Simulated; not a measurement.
The relaxed structure here is a generated cell of SnO: the first start was made by placing the elements on the sites of a structure type, and the end was not matched to a known phase here, so it may be hypothetical. Known forms of SnO include space group No. 129.

A relaxed structure of SnO. Method: r2SCAN (plane waves to 500 eV, PAW, scalar-relativistic).

```xyz
8
Lattice="6.0148 0.0000 0.0000 0.0000 5.8920 0.0000 0.0000 0.0000 3.5214" Properties=species:S:1:pos:R:3 pbc="T T T"
Sn     0.0000     0.0000     1.7607
Sn     3.0074     0.0000     1.7607
Sn     4.5111     2.9460     0.7370
Sn     1.5037     2.9460     2.7844
O      0.0000     1.4849     0.0000
O      3.0074     1.4849     0.0000
O      0.0000     4.4072     0.0000
O      3.0074     4.4072     0.0000
```

Determine the symmetry and give the standard cell with its independent sites.

Space group Pmma (No. 51); a = 6.015 Å, b = 5.892 Å, c = 3.521 Å, α = β = γ = 90.00°

```csv
atom,site,symmetry,x,y,z
Sn,2c,.2/m.,0.0000,0.0000,0.5000
Sn,2f,mm2,0.7500,0.5000,0.2093
O,4g,.2.,0.0000,0.2520,0.0000
```

Give the shortest distances between elements (the closest pairs, up to four, under 3.6 Å).

O–Sn 2.22 Å; O–O 2.92 Å; Sn–Sn 3.01 Å.

The volume per atom is 15.60 Å³. The density is 7.17 g/cm³, the band gap comes out as zero (metallic) and the density of states at the Fermi level is about 0.070 states/eV/atom (0.05 eV Fermi–Dirac broadening, 8×8×13 k-mesh).

No spin polarisation in the result.

It was reached from a disturbed copy of a P4₂/mmc (No. 131) cell, against which it lies -0.05 eV/atom.
